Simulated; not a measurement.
Q: Monolayer AlInZnO4 (InGaZnO4 single slab-type, P3m1 in the vacuum cell, 7 atoms, stacked O–Al–O–In–O–Zn–O from bottom to top) is relaxed with DFT-PBE with PAW potentials. What in-plane lattice and thickness result?

A: a = 3.241 Å; 7.09 Å between the outermost nuclei.

Electronic character: metallic. Work function: 5.95 from the upper, 3.06 eV from the lower vacuum level. Step of the vacuum level across the layer: 2.89 eV. Gap with spin–orbit coupling: none.

The layer was typed in or built on a layer type; whether it exists free-standing was not checked. The PBE relaxation kept the symmetry of its start; whether a distortion lowers the energy is not shown. Scalar-relativistic: spin–orbit coupling is off unless named, which matters more the heavier the elements.

Potentials: the later of the program's two PAW sets.
